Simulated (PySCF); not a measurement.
A molecule has these computed properties:

- orbital gap (B3LYP/def2-TZVPD, PySCF; gas phase, geometry PBE0-D3(BJ)/def2-TZVP) = 3.52 eV
- highest occupied level (M06-2X/def2-TZVPD, PySCF; gas phase, geometry PBE0-D3(BJ)/def2-TZVP) = -8.06 eV
- mean static polarisability (B3LYP/def2-TZVPD, PySCF; gas phase, geometry PBE0-D3(BJ)/def2-TZVP) = 71.5 bohr³
- dipole moment (M06-2X/def2-TZVPD, PySCF; gas phase, geometry PBE0-D3(BJ)/def2-TZVP) = 4.10 D
- dipole moment (B3LYP/def2-TZVPD, PySCF; gas phase, geometry PBE0-D3(BJ)/def2-TZVP) = 3.65 D
- highest occupied level (B3LYP/def2-TZVPD, PySCF; gas phase, geometry PBE0-D3(BJ)/def2-TZVP) = -6.86 eV
- mean static polarisability (M06-2X/def2-TZVPD, PySCF; gas phase, geometry PBE0-D3(BJ)/def2-TZVP) = 70.0 bohr³
- orbital gap (M06-2X/def2-TZVPD, PySCF; gas phase, geometry PBE0-D3(BJ)/def2-TZVP) = 5.79 eV

Task: Which substance is it?
A) OPb (SMILES [O]=[Pb])
B) HBrPb (SMILES [Br][PbH])
C) ClFPb (SMILES [F][Pb][Cl])
D) BrSn (SMILES [Br][Sn], multiplicity 2)

Result: B, HBrPb (SMILES [Br][PbH]). The others differ: ClFPb (SMILES [F][Pb][Cl]) has orbital gap 4.98 eV (B3LYP/def2-TZVPD, PySCF; gas phase, geometry r2SCAN-D4/def2-TZVP) and dipole moment 4.79 D (B3LYP/def2-TZVPD, PySCF; gas phase, geometry r2SCAN-D4/def2-TZVP); BrSn (SMILES [Br][Sn], multiplicity 2) has dipole moment 2.84 D (M06-2X/def2-TZVPD, PySCF) and dipole moment 2.68 D (B3LYP/def2-TZVPD, PySCF; gas phase, geometry B3LYP-D3(BJ)/def2-TZVP); OPb (SMILES [O]=[Pb]) has mean static polarisability 41.8 bohr³ (M06-2X/def2-TZVPD, PySCF) and dipole moment 5.36 D (M06-2X/def2-TZVPD, PySCF).
